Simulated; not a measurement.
Input:

Input:
```yaml
crystal:
  lattice:
    - [3.4148327325, 0.0, 0.0]
    - [-1.7074163663, 2.957331896, 0.0]
    - [0.0, 0.0, 5.7888829868]
  atoms:
    - { symbol: Ti, position: [0.0, 0.0, 0.0] }
    - { symbol: S, position: [0.3333333333, 0.6666666667, 0.2421360171] }
    - { symbol: S, position: [0.6666666667, 0.3333333333, 0.7578639829] }
kpoints:
  mp_grid: { grid: [9, 9, 4] }
hamiltonian:
  xc: r2scan
  dispersion: d4
  pseudopotentials: { kind: paw }
scf:
  occupations: { method: fixed }
phonons:
  method: dfpt
  response_accuracy: low
  qmesh: [3, 3, 2]
  interpolated_qmesh: [18, 18, 10]
  dielectric: true
  rigid_motions: translations
  temperatures: { t_max: 1000, t_step: 50 }
  qpath:
    path:
      - [[0.0, 0.0, 0.0], [0.5, 0.0, 0.0], [0.3333333333, 0.3333333333, 0.0], [0.0, 0.0, 0.0], [0.0, 0.0, 0.5], [0.5, 0.0, 0.5], [0.3333333333, 0.3333333333, 0.5], [0.0, 0.0, 0.5]]  # Γ-M-K-Γ-A-L-H-A
      - [[0.5, 0.0, 0.5], [0.5, 0.0, 0.0]]  # L-M
      - [[0.3333333333, 0.3333333333, 0.5], [0.3333333333, 0.3333333333, 0.0]]  # H-K
    npoints: 9
```

Output (shortened):

```
WARN phonons: the dynamical matrix that this run interpolates holds no multipole term above the dipole-dipole one, and a site of this crystal is no centre of …
Pseudopotential: Ti, paw, valence charge 12
Pseudopotential: S, paw, valence charge 6
Functional definition: r2SCAN
Crystal: 3 atoms, lattice volume = 58.461 Å³
Basis set: ecut = 500 eV, 1497 PW (Γ), exchange–correlation on 125×125×225 points (125 copies of the dense FFT grid, shifted against one another)
Bands: 16, of which v1, the nominal top of the filled ones, is band 12 counted from 1 (11 counted from 0)
Symmetry: 12 space group operations
k-points: 95 of 324 (irreducible under 2 space group operations, time reversal used)
WARN: iter 2: σ=0 fill of 12 bands saw a band overlap (occupied 7.3441 eV > unoccupied 7.0067 eV) — on an unconverged iterate often a transient of an (band_overlap_at_count)
the search or the solves at the SCF's close seem to have found levels that the self-consistency loop had missed (the run counts 2) …
SCF 1 converged in 11 iterations: F = -4320.836394 eV  dr2 = 1.67e-12
── the response to a field inside a basis, on 18×18×10 k-points: an SCF that follows is theirs, and a resumed run solves both again ──
Crystal: 3 atoms, lattice volume = 58.461 Å³
Bands: 13, of which v1, the nominal top of the filled ones, is band 12 counted from 1 (11 counted from 0)
k-points: 855
SCF 1 converged in 5 iterations: F = -4320.835727 eV  dr2 = 4.00e-9
WARN: field response: inside a basis, on 18×18×10 points, no mesh in reach settles it …
WARN: field response: ε∞ stands inside a basis, on 18×18×10 points …
WARN: on the 18×18×10 q-mesh 3 entries of the irreducible table, 9.259e-3 modes per cell, the lowest at -12.10 cm⁻¹, stand at or below zero and are read as no …
SCF converged after 11 iterations
Free energy (F): -4320.836394 eV
Harris-Foulkes:  -4320.836394 eV  (|F-HF|=9.09e-13)
Internal energy: -4320.836394 eV  (E = F + TS)
E sigma→0 (E₀):  -4320.836394 eV
Fermi energy:    7.390182 eV
--- Per-component energies (eV) ---
  E_band       = -242.065450
  E_kinetic    = 485.510164
  E_local      = -1631.123276  (includes V_loc(G=0)·N_el)
  E_nonlocal   = 61.407656
  E_hartree    = 667.532508
  E_xc         = -277.577930
  E_vxc        = -323.187417  (∫ρ·V_xc dr)
  E_paw        = -2274.160822  (= ΣΔE_a)
  E_vpaw       = -187.666584  (= ΣTr[D̂ρ^β])
  E_aug_tail   = 0.000093  (compensation charges beyond the density's cutoff)
  E_vtau       = 17.928852  (kinetic-family band-sum trace: ∫τ·v_τ [+ j·A + Jᵃ·Aᵃ] dr)
  E_ewald      = -1351.618765
  E_disp       = -0.333030  (pairwise vdW)
  E_core_change = -0.472991  (= ΣΔE_core)
  E_smearing   =  0.000000  (= −TS)
  E_closure    = 0.000000  (closes the sum)
  Σ components = -4320.836394   (vs F -4320.836394, Δ=0.00e0)
--- Band table (eV; the first three rows and the last of 95) ---
  k-point 0: bands = ["-52.7211", "-27.8850", "-27.8344", "-27.8344", "-6.9853", "-5.2734", "1.9833", "4.3452", "4.3452", "7.2008", "7.3902", "7.3902", "8.0090", "8.0090", "8.5670", "11.1215"]
  k-point 1: bands = ["-52.7211", "-27.8851", "-27.8344", "-27.8344", "-6.8631", "-5.4889", "2.5125", "4.3614", "4.3614", "6.1545", "7.3222", "7.3222", "8.0030", "8.0030", "8.9539", "11.2389"]
  k-point 2: bands = ["-52.7211", "-27.8851", "-27.8344", "-27.8344", "-6.6955", "-5.7443", "3.3539", "4.3779", "4.3779", "5.0076", "7.2568", "7.2568", "7.9961", "7.9961", "9.1394", "11.3576"]
  k-point 94: bands = ["-52.7103", "-27.9354", "-27.8791", "-27.8603", "-5.4067", "-5.2678", "2.7517", "2.9014", "4.4534", "4.6412", "4.7916", "5.7105", "8.5757", "8.8590", "9.3219", "10.5592"]
--- Phonons (Γ-DFPT): 4 representative perturbations + reference, on 95 of 324 k-points (Σ response iterations 27) ---
  ASR residual: 2.679e-3 → 0.000e0 eV/Å²; symmetrization residual: 2.755e-4 eV/Å²
  pairwise dispersion correction: d4 (s6 = 1.0, s8 = 0.6018749, s9 = 1.0, a1 = 0.51559235, a2_bohr = 5.77342911), with the weights of each atom's references …
  ASR residual per site (eV/Å²): 2.68e-3 5.61e-4 5.61e-4
  Γ frequencies (cm⁻¹): 0.00 0.00 0.00 100.04 100.04 250.23 250.23 341.91 376.27
  ε∞ (high-frequency dielectric tensor):
       19.901385     0.000000     0.000000
        0.000000    19.901385     0.000000
        0.000000     0.000000     7.394979
  ε⁰ (static dielectric tensor: ions relaxed, cell fixed):
      217.865729     0.000000     0.000000
        0.000000   217.865729     0.000000
        0.000000     0.000000     8.211846
  ε⁰ − ε∞ (ionic part):
      197.964344     0.000000     0.000000
        0.000000   197.964344     0.000000
        0.000000     0.000000     0.816867
  softest optical mode at Γ: 100.04 cm⁻¹; the repairs (sum rule, projections) moved no ω² at Γ by more than (6.02 cm⁻¹)²
  Born effective charges Z* (e; rows j = field, columns β = displacement):
    site 0:
         8.03231    0.00000    0.00000
         0.00000    8.03231    0.00000
         0.00000    0.00000    1.94057
    site 1:
        -4.01615    0.00000    0.00000
         0.00000   -4.01615    0.00000
         0.00000    0.00000   -0.97028
    site 2:
        -4.01615    0.00000    0.00000
         0.00000   -4.01615    0.00000
         0.00000    0.00000   -0.97028
  Z* charge neutrality: 8.654e-4 e pre-enforcement
  solved inside a basis spanned on kpoints, on 18×18×10 k-points transformed towards the longest dipole, which do not settle them …
  optical modes at Γ without the LO–TO term, one row a degenerate level:
      ω (cm⁻¹)  modes    IR ((D/Å)²/amu)
        100.04      2           108.6202
        250.23      2             0.0000
        341.91      1             0.0000
        376.27      1             3.1700
  optical modes at Γ + LO–TO along q̂ = [1.0000, 0.0000, 0.0000]:
      ω (cm⁻¹)  modes    IR ((D/Å)²/amu)
        100.04      1            54.3101
        250.23      2             0.0000
        331.01      1            54.3101
        341.91      1             0.0000
        376.27      1             3.1700
  optical modes at Γ + LO–TO along q̂ = [0.0000, 1.0000, 0.0000]:
      ω (cm⁻¹)  modes    IR ((D/Å)²/amu)
        100.04      1            54.3101
        250.23      2             0.0000
        331.01      1            54.3101
        341.91      1             0.0000
        376.27      1             3.1700
  optical modes at Γ + LO–TO along q̂ = [0.0000, 0.0000, 1.0000]:
      ω (cm⁻¹)  modes    IR ((D/Å)²/amu)
        100.04      2           108.6202
        250.23      2             0.0000
        341.91      1             0.0000
        396.51      1             3.1700
  non-analytic LO–TO correction: the dipole-dipole term of the run's Born effective charges and high-frequency dielectric tensor (where they are solved with …
--- Phonons (arbitrary-q DFPT): 6 irreducible q on the 3×3×2 mesh ---
  q = [0.0000, 0.0000, 0.0000] (star 1, of the zone-centre solve; hermiticity 3.78e-5, symmetrization 6.02e-6):  0.00 0.00 0.00 100.04 100.04 250.23 250.23 341.91 376.27
  q = [0.0000, 0.0000, -0.5000] (star 1, 4 solved perturbations in 276 linear systems a pass and spin channel, the states on 95 of 324 k-point pairs; hermiticity 3.36e-5, symmetrization 1.53e-9): 33.98 33.98 62.44 112.14 112.14 247.55 247.55 333.89 402.43
  q = [0.0000, 0.3333, 0.0000] (star 6, 6 solved perturbations on 180 of 324 k-point pairs; hermiticity 2.02e-5, symmetrization 9.43e-11): 39.94 92.55 161.72 197.12 245.85 276.61 299.96 326.11 383.39
  q = [0.0000, 0.3333, -0.5000] (star 6, 6 solved perturbations on 180 of 324 k-point pairs; hermiticity 2.05e-5, symmetrization 8.95e-11): 43.72 92.64 161.40 190.51 246.53 277.75 305.15 325.95 370.00
  q = [0.3333, 0.3333, 0.0000] (star 2, 4 solved perturbations in 476 linear systems a pass and spin channel, the states on 171 of 324 k-point pairs; hermiticity 4.03e-5, symmetrization 6.49e-6): 91.34 213.64 213.64 257.95 257.95 258.35 327.05 331.36 331.36
  q = [0.3333, 0.3333, -0.5000] (star 2, 4 solved perturbations in 476 linear systems a pass and spin channel, the states on 171 of 324 k-point pairs; hermiticity 1.91e-5, symmetrization 1.71e-5): 88.72 215.31 215.31 254.07 254.07 258.58 325.88 333.66 333.66
  sum rule: each row above includes the acoustic sum rule's correction from the zone centre's row sums; it moved no ω² by more than (3.90 cm⁻¹)²
  mesh force constants: q→R imaginary residual 1.61e-16; ASR residual 2.679e-3 → 0.000e0 eV/Å²; symmetrization residual 8.882e-15 eV/Å²
  interpolated dispersion: 85 rows × 9 modes
  density of states and harmonic sums: on the 18×18×10 q-mesh, interpolated from the force constants of a 3×3×2 supercell (with the dipole–dipole term)
  largest difference from the sums on the solved wave vectors: F 1.76e-2 eV, S 3.12e-5 and C_V 1.34e-5 eV/K
  zero-point energy: 0.127440 eV/cell   skipped modes (ω ≤ 0): 6, of them read as no rigid motion or as one in doubt …
```

Cost: roughly 30 core-minutes on shared cores.

Space group P-3m1 (CdI2 type). Symmetry was held in the r²SCAN+D4 relaxation. No spin polarisation was allowed.

Potentials: the later of the program's two PAW sets.

The program is a plane-wave DFT code.
